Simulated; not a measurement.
# Memo: Interface stability: competition for oxygen

At an interface, oxygen moves towards the element that binds it most strongly. Formation energy per oxygen atom ranks the binary oxides, and the reference for it cancels in every difference. α-quartz SiO2 serves as the reference. Reaction per O atom: the row's oxide plus the reference's other element gives the reference oxide plus the row's element.

Levels of theory (unnamed code with an older set of its potentials): ΔH_f: r²SCAN, 0 K, against the elements in the same set-up, no fitted corrections; the partner's electronegativity: pymatgen's element table.

Whether these are the forms stable at ambient conditions was not checked: Ti2O (anti-CdI2 type); Ti2O3 (corundum); Ti3O (P-31c, hP16). Spin–orbit coupling is left out unless named. No other phase of the formula is at hand at the same level beside Ti2O3 (corundum), Ti3O (P-31c, hP16), Ti2O (anti-CdI2 type). ΔH_f counts from the lowest computed solid of each element, oxygen or nitrogen as a molecular crystal: Mg (P6_3/mmc), O (C2/m, antiferromagnetic), Si (Fd-3m), Sn (Fd-3m), Ti (P6/mmm). For Ti this is the omega phase and for Sn grey tin, not the hcp titanium and white tin usual at room temperature. Ti2O3 was run without magnetic moments or a Hubbard term.

Definitions used: energy per O = ΔH_f × atoms per O; reaction energy = reference − row (positive: the row is not reduced).

α-quartz SiO2, the reference, has ΔH_f −2.991 eV/atom, atoms per O 1.500, the partner's electronegativity 1.90. That gives energy per O: −2.991 × 1.500 = −4.487 eV; reaction energy: (−4.487) − (−4.487) = 0.00 eV.

Ti2O3 (corundum) has ΔH_f −3.134 eV/atom, atoms per O 1.667, the partner's electronegativity 1.54. That gives energy per O: −3.134 × 1.667 = −5.224 eV; reaction energy: (−4.487) − (−5.224) = 0.74 eV.

Ti3O (P-31c, hP16) has ΔH_f −1.512 eV/atom, atoms per O 4.000, the partner's electronegativity 1.54. That gives energy per O: −1.512 × 4.000 = −6.048 eV; reaction energy: (−4.487) − (−6.048) = 1.56 eV.

Ti2O (anti-CdI2 type) has ΔH_f −1.963 eV/atom, atoms per O 3.000, the partner's electronegativity 1.54. By the same steps, energy per O −5.889 eV, reaction energy 1.40 eV.

MgO (rock salt) has ΔH_f −2.943 eV/atom, atoms per O 2.000, the partner's electronegativity 1.31. By the same steps, energy per O −5.886 eV, reaction energy 1.40 eV.

SnO2 (rutile) has ΔH_f −1.839 eV/atom, atoms per O 1.500, the partner's electronegativity 1.96. By the same steps, energy per O −2.759 eV, reaction energy −1.73 eV.

By reaction energy (most stable first): Ti3O (P-31c, hP16) (1.56 ± 0.16) ≈ Ti2O (anti-CdI2 type) (1.40 ± 0.12) ≈ MgO (1.40 ± 0.084), Ti2O3 (corundum) (0.74 ± 0.071), α-quartz SiO2 (0.00 ± 0.065), SnO2 (−1.73 ± 0.065). The ± follows from allowances picked for this note (ΔH_f 0.04 eV/atom, 0.025 eV on the figure itself), carried to first order and added in quadrature, each row's own inputs moving alone; ≈ joins neighbours closer than their two ± added in quadrature. 4 of the 5 others clearly beat the reference on this figure.

Not reduced by the reference's element: Ti2O (anti-CdI2 type), MgO, Ti2O3 (corundum), Ti3O (P-31c, hP16) (the elements of such rows can in turn scavenge oxygen from α-quartz SiO2). Reduced: SnO2.

Decision: Ti3O (P-31c, hP16), Ti2O (anti-CdI2 type), MgO cannot be told apart by reaction energy and share first place. This holds for the figure and assumptions above, and the caveats below decide whether it survives in a device.

Lower oxides of the row's element, ternary and intermetallic products and entropy are ignored and can undo a positive result. Uncorrected formation energies carry the functional's error for the molecule, which cancels in the reaction energy. Phases over 50 meV/atom above the lowest one at hand were not drawn (by r²SCAN where it compared them, else by the largest value; a layered or molecular lowest phase counts only with a dispersion term); other phases could lie lower still. The rows are a sample and no shortlist: familiar crystals first, some related and some not, whatever their agreement with measurement; tables with many equal figures were not kept. Limits of the draw: ΔH_f under −0.1 eV/atom; for ΔH_f, runs without a dispersion term and no Mn. As a rule kept out of such tables: 4f compounds, cells found unstable in the tests at hand, cells close to a higher symmetry, and runs set to a pressure or over 12 % in volume from the crystal's fullest run.
